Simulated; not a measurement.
NbP:
```cif
data_Nb2P2
_chemical_formula_sum 'Nb2 P2'
_space_group_name_H-M_alt 'P 1'
_space_group_IT_number 1
_cell_length_a 6.18463
_cell_length_b 6.18463
_cell_length_c 6.18463
_cell_angle_alpha 148.601
_cell_angle_beta 148.601
_cell_angle_gamma 44.999
loop_
_space_group_symop_operation_xyz
  'x, y, z'
loop_
_atom_site_label
_atom_site_type_symbol
_atom_site_fract_x
_atom_site_fract_y
_atom_site_fract_z
_atom_site_occupancy
Nb1 Nb 0.00004 0.00004 0.00000 1
Nb2 Nb 0.75004 0.25004 0.50000 1
P1 P 0.58259 0.58259 0.00000 1
P2 P 0.33259 0.83259 0.50000 1
```

Relaxed with PBE.

Task: Decompose the optical modes at the zone centre into irreducible representations, and say which are infrared and Raman allowed.

Result: Point group 4mm: Γ_opt = A1 + 2B1 + 3E. Infrared: A1, E. Raman: A1, B1, E.

Task: Assign frequencies (DFPT, PBE in a plane-wave PAW code).

Result: E 182, B1 248, E 320, E 359, A1 365, B1 380 cm⁻¹.

Subscripts of B labels follow the axes of the standard setting.

Space group I4_1md. The PBE relaxation kept the symmetry of its start; of distortions, only those at the zone centre were tested. The run is not spin-polarised. A small band overlap can be real or an error of a semilocal functional. As this level gives no gap, phonon frequencies hold no LO–TO term and depend on the k-mesh and smearing (Fermi–Dirac, 0.1 eV here).

Potentials: the later of the program's two PAW sets.
